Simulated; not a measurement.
## Two states of MnSe

```xyz
4
Lattice="5.5198 2.7599 2.7599 2.7599 5.5198 2.7599 2.7599 2.7599 5.5198" Properties=species:S:1:pos:R:3 pbc="T T T"
Mn    0.0000    0.0000    0.0000
Mn    5.5198    5.5198    5.5198
Se    2.7599    2.7599    2.7599
Se    8.2797    8.2797    8.2797
```

The numbers come from plane-wave PAW DFT: r2SCAN, with U_eff = 5.94 eV on Mn d (all-electron-ortho-atomic projectors), 500 eV, 6×6×6 Γ-centred k points, fermi-dirac occupations (width 0.1 eV). Nothing was relaxed.

State A: Mn1 down, Mn2 down (collinear spin). State B: Mn1 up, Mn2 down (collinear spin).

Task: Which state is lower, and how do they differ?

Result: State A is lower by 3.8 meV an atom at zero smearing.

```tsv
state	free energy (meV/atom)	largest moment in a small sphere (μB)	net moment (μB/cell)	gap on mesh (eV)	pressure (GPa)	largest force (eV/Å)
A	0.0	4.70	10.00	0.68	2.2	0.00
B	3.9	4.65	0.00	1.99	1.8	0.00
```

Origin: a known structure type with other elements, at an estimated volume, so it need not be a known compound.

Of two timed runs behind this (inputs of 4 atoms), the shorter took 75 s of wall time and the longer 1.8 min, on one thread (processor not recorded). The program was a development build.
